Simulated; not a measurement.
Relaxed-ion elastic tensor of Yb (fcc (Cu type), Fm-3m) in GPa (Voigt order), r²SCAN+D4 (plane waves, PAW); density 8.28 g/cm³, 34.69 Å³ per atom.

```tsv
	1	2	3	4	5	6
1	21.5	18.8	18.8	0.0	0.0	0.0
2	18.8	21.5	18.8	0.0	0.0	0.0
3	18.8	18.8	21.5	0.0	0.0	0.0
4	0.0	0.0	0.0	21.1	0.0	0.0
5	0.0	0.0	0.0	0.0	21.1	0.0
6	0.0	0.0	0.0	0.0	0.0	21.1
```

Is the crystal mechanically stable?

Yes: the smallest eigenvalue of C is 2.7 GPa.

Work out the Voigt and Reuss bounds. Is their mean of use?

K_V = 19.7, K_R = 19.7; G_V = 13.2, G_R = 3.1 GPa. The bounds lie so far apart that a Hill average or a Debye temperature from it would say little.

The cell was relaxed with r²SCAN+D4 under the symmetry of its start. The workflow began spin-polarised and lost its moments. That is as expected for divalent Yb, whose 4f shell is full. The volume lies over 15 % below that of the usual cell of this phase: another minimum, or an error of the functional. The 4f shell is in the valence. No Hubbard U is applied. The pairwise dispersion correction was not fitted to metals. As this level gives no gap, shear constants depend on the k-mesh and smearing (Fermi–Dirac, 0.1 eV here). Spin–orbit coupling is left out wherever it is not named.

Potentials: the later of the program's two PAW sets.
